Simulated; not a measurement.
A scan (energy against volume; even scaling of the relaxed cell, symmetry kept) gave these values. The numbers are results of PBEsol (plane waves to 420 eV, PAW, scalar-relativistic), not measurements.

| Quantity | Value |
|---|---|
| Bulk modulus B₀ (third-order Birch-Murnaghan fit) | 231 GPa |
| Pressure derivative B₀′ (fit) | 4.4 |
| Equilibrium volume of the fit | 11.73 Å³/atom |

Of these crystals, all scanned alike, which one is it?
(A) Si (space group Pm-3n)
(B) TiCo₂ (cubic Laves, MgCu2 type)
(C) MgO (rock salt)

B, TiCo₂ (cubic Laves, MgCu2 type). The others have, for the bulk modulus: Si 91.7 GPa, MgO 157 GPa

All were relaxed with their symmetry unable to fall. Si was placed on the given prototype; in this space group it isn't among the measured cells at hand, so whether it has been observed is unchecked; the measured ambient cells at hand have space group No. 227. The relaxation of MgO began in P3_121 and ended in this group. TiCo2 is run without spin polarisation.

(Under strain, the slope of the energy per volume gives the stress and its curvature an elastic modulus.)
